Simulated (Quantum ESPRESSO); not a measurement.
## Ba$_{2}$H$_{3}$I (changed cell): field gradients at the nuclei

```xyz
6
Lattice="4.5364 0.0000 0.0000 -2.2682 3.9286 0.0000 0.0000 0.0000 8.1195" Properties=species:S:1:pos:R:3 pbc="T T T"
Ba     2.2682     1.3095     5.5596
Ba     0.0000     2.6191     2.5599
H      2.2682     1.3095     2.9314
H      0.0000     2.6191     5.1882
H      0.0000     0.0000     4.0598
I      0.0000     0.0000     0.0000
```
The cell was made here from a computed Materials Project entry: H3 and its equivalents moved by 0.04 Å along (0.00, 0.00, 1.00), space group kept. The parent is Ba2H3I in P-3m1; whether this form has been observed was not checked. Stability against distortions was not tested.

Computed: field gradients by PBE PAW (JTH datasets; density from pw.x of a modified build of Quantum ESPRESSO, gradients reconstructed from it by a script), 30 Ha, k-mesh 6×6×3 through Γ.

```json
[
 {"site": "Ba (atoms 1, 2)", "site symmetry": "3m", "Vzz (10²¹ V/m²)": "5.00", "η_Q": "0.00", "∣C_Q∣ (MHz)": "29.6 (¹³⁷Ba)"},
 {"site": "H1 (atoms 3, 4)", "site symmetry": "3m", "Vzz (10²¹ V/m²)": "under 0.2", "η_Q": "–", "∣C_Q∣ (MHz)": "under 0.013 (²H)"},
 {"site": "H2 (atom 5)", "site symmetry": "-3m", "Vzz (10²¹ V/m²)": "under 0.2", "η_Q": "–", "∣C_Q∣ (MHz)": "under 0.013 (²H)"},
 {"site": "I (atom 6)", "site symmetry": "-3m", "Vzz (10²¹ V/m²)": "6.83", "η_Q": "0.00", "∣C_Q∣ (MHz)": "115 (¹²⁷I)"}
]
```

Quadrupole moments taken as inputs (sizes, barn, from the tables of PySCF and pymatgen): ¹³⁷Ba 0.245, ²H 0.00286, ¹²⁷I 0.696.

Principal values are ordered |Vxx| ≤ |Vyy| ≤ |Vzz|, η = (Vxx − Vyy)/Vzz, and C_Q = eQVzz/h is given by its size. Cores are frozen. Ba, I had no test against all-electron runs. Spin–orbit coupling is left out, a limit on Ba, I.
